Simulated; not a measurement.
Relaxed-ion elastic tensor of BAs in space group P6_422 (No. 181; B on 3c, As on 3d) in GPa (Voigt order), plane-wave PAW PBEsol; density 5.67 g/cm³, 12.56 Å³ per atom.

```tsv
	1	2	3	4	5	6
1	335	39.8	65.6	0.0	0.0	0.0
2	39.8	335	65.6	0.0	0.0	0.0
3	65.6	65.6	313	0.0	0.0	0.0
4	0.0	0.0	0.0	169	0.0	0.0
5	0.0	0.0	0.0	0.0	169	0.0
6	0.0	0.0	0.0	0.0	0.0	148
```

Task: Is the crystal mechanically stable?

Result: Yes: the smallest eigenvalue of C is 148 GPa.

Task: Work out the Voigt, Reuss and Hill averages.

Result: K_V = 147, K_R = 147, K_H = 147; G_V = 151, G_R = 149, G_H = 150 GPa.

Task: Give Young's modulus, Poisson's ratio, Pugh's ratio and the universal anisotropy index.

Result: E = 9KG/(3K + G) = 336 GPa; ν = 0.12; K/G = 0.98 (brittle by the Pugh limit of 1.75); A_U = 5G_V/G_R + K_V/K_R − 6 = 0.07.

Task: Estimate the sound speeds and the Debye temperature.

Result: v_l = √((K + 4G/3)/ρ) = 7830 m/s, v_t = √(G/ρ) = 5150 m/s, mean 5640 m/s; Θ = (h/k)(3n/4πV)^(1/3) v_m = 722 K.

Task: Solve the Christoffel equation for the three sound speeds along x, y, z.

Result: Eigenvalues of C_ijkl n_j n_l equal ρv² (piezoelectric stiffening left out). In km/s, slowest first: x 5.10, 5.45, 7.69; y 5.10, 5.45, 7.69; z 5.45, 5.45, 7.43.

Task: How much does each axis shrink under pressure?

Result: Linear compressibilities β_i = Σ_j S_ij (j = 1 to 3): x 2.3, y 2.3, z 2.2 per TPa.

The start of the workflow was typed in or built on a structure type; neither database checked (COD, Materials Project) lists it. It is not the phase usual at ambient conditions (space group No. 216). The cell was relaxed with PBEsol under the symmetry of its start; of distortions, only those at the zone centre were tested. Its formation energy is positive at this level, so the cell may be metastable or incomplete.

Potentials: the earlier of the program's two PAW sets. The files were generated under PBE; for other functionals the program regenerates the frozen cores, and for LDA and PBEsol the local potential too.
